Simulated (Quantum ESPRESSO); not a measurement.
## K3GaF6 (Fm-3m) under strain

```
CELL_PARAMETERS angstrom
      0.00000     4.34904     4.34904
      4.34904     0.00000     4.34904
      4.34904     4.34904     0.00000
ATOMIC_POSITIONS crystal
  K  0.25000 0.25000 0.25000
  K  0.75000 0.75000 0.75000
  K  0.50000 0.50000 0.50000
  Ga 0.00000 0.00000 0.00000
  F  0.78214 0.21786 0.21786
  F  0.21786 0.78214 0.78214
  F  0.21786 0.78214 0.21786
  F  0.78214 0.21786 0.78214
  F  0.21786 0.21786 0.78214
  F  0.78214 0.78214 0.21786
```
The geometry is a computed Materials Project entry, not a measured one. It is K3GaF6 in Fm-3m; whether this form has been observed was not checked. Stability against distortions was not tested. Forces on the atoms reach 0.28 eV/Å at this level.

Isotropic strain: all lattice vectors are scaled together, so the volume changes by about three times as much; fractional positions kept.

Method: field gradients by a PBE PAW density (pw.x of a modified build of Quantum ESPRESSO, JTH datasets) with the all-electron reconstruction of Petrilli and co-workers, 22.5 Ha, k-mesh 5×5×5 through Γ. Values are those of the named site's first atom. Cores are frozen. Against all-electron runs on small test molecules, this scheme's |Vzz| missed by +10 % on K, −8 % on Ga, −6 to +4 % (−29 % in KF) on F.

Unchanged cell: Vzz F (a.u.) = 0.771.

Question: How do these values move along the path (lattice scale factor: 0.98, 1.02)?

Answer: 
| lattice scale factor | Vzz F (a.u.) |
|---|---|
| 0.98 | 0.697 |
| 1 | 0.771 |
| 1.02 | 0.840 |
